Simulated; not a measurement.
WO$_{3}$ (ReO3 type, space group No. 221), the unnamed program at the PBEsol level (PAW), all energies at zero smearing, with the estimated change up to a 700 eV cutoff added, with one set of potentials and settings (totals compare only within such a set). Cell of 4 atoms (1 W, 3 O): -11941.167 eV.

```csv
element,reference phase,E (eV/atom)
W,"Im-3m, 1 atoms in the cell",-10257.5790
O,"C2/m, 4 atoms in the cell, spin-polarised",-558.3609
```

Formation energy per atom, worked out: (-11941.167 − 1×(-10257.5790) − 3×(-558.3609))/4 = -2.126 eV/atom (-205 kJ per mol of atoms), at 0 K, without zero-point energy or fitted corrections.

Space group Pm-3m (ReO3 type). The workflow started from a Materials Project entry (that database holds measured and hypothetical structures alike); the Crystallography Open Database copy checked does not list it. COD files the formula under space group No. 2, 14, 62, 129, 130, 191, so this cell is another polymorph or a model. Whether it is the stable phase at ambient conditions was not checked. The PBEsol relaxation kept the symmetry of its start. At this level the phase is dynamically unstable (imaginary phonons). The run is not spin-polarised. No Hubbard U is applied. The references are the lowest solids computed at this level, not always the standard phases (solids in place of the gases). Spin–orbit coupling is left out wherever it is not named.

Potentials: the earlier of the program's two PAW sets. The files were generated under PBE; for other functionals the program regenerates the frozen cores, and for LDA and PBEsol the local potential too.
